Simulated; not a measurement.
# Strain response of YHg$_{2}$

Theory: DFT r2SCAN, scalar-relativistic, plane waves, PAW. Run with 500 eV cutoff, 12×12×14 k-mesh, Gaussian smearing of 0.10 eV, no spin polarisation.

Reference structure (relaxed):

```xyz
3
Lattice="4.8528 0.0000 0.0000 -2.4264 4.2027 0.0000 0.0000 0.0000 3.5176" Properties=species:S:1:pos:R:3 pbc="T T T"
Y     0.0000    0.0000    0.0000
Hg    0.0000    2.8018    1.7588
Hg    2.4264    1.4009    1.7588
```

Deformation: uniaxial strain along c, with the lengths of a and b and the atoms relaxed and the angles held, all within the symmetry that the strain leaves. Energies are extrapolated to zero smearing. On this cell's mesh the reference holds a stress of up to 0.14 GPa.

Spin–orbit coupling is left out, which can shift energies with elements as heavy as these.

| strain (%) | ΔE (meV/atom) | a (Å) | b (Å) | c (Å) |
| --- | --- | --- | --- | --- |
| -6.0 | 17.1 | 4.926 | 4.926 | 3.307 |
| -4.0 | 7.7 | 4.899 | 4.899 | 3.377 |
| -2.0 | 1.7 | 4.874 | 4.874 | 3.447 |
| +0.0 | 0.0 | 4.853 | 4.853 | 3.518 |
| +2.0 | 2.4 | 4.834 | 4.834 | 3.588 |
| +4.0 | 8.5 | 4.816 | 4.816 | 3.658 |
| +6.0 | 18.2 | 4.800 | 4.800 | 3.729 |

(1) What stiffness (1/V) d²E/dε² at zero strain does a cubic fit over all points give?

(2) How does the free axis a answer a small strain?

## Answers

(1) A cubic fit gives (1/V) d²E/dε² = 65 GPa at zero strain (Young's modulus along this axis, angles held).

(2) Between the innermost points its strain is -0.21 times the applied one.

Wall time of the runs with 3 atoms in the input, where recorded: r2SCAN single point, 18 s; r2SCAN cell relaxation (6 runs), 82 s to 3.4 min each. They ran on one thread of Intel Xeon 6975P-C (Granite Rapids). Launch command: `dft run input.yaml --threads 1 --pin off --max-ram 2560MiB --backend cpu --events-out ev --progress --plain --runs-dir out`. This isn't a like-for-like benchmark. The hosts were shared, and the program was a development build.
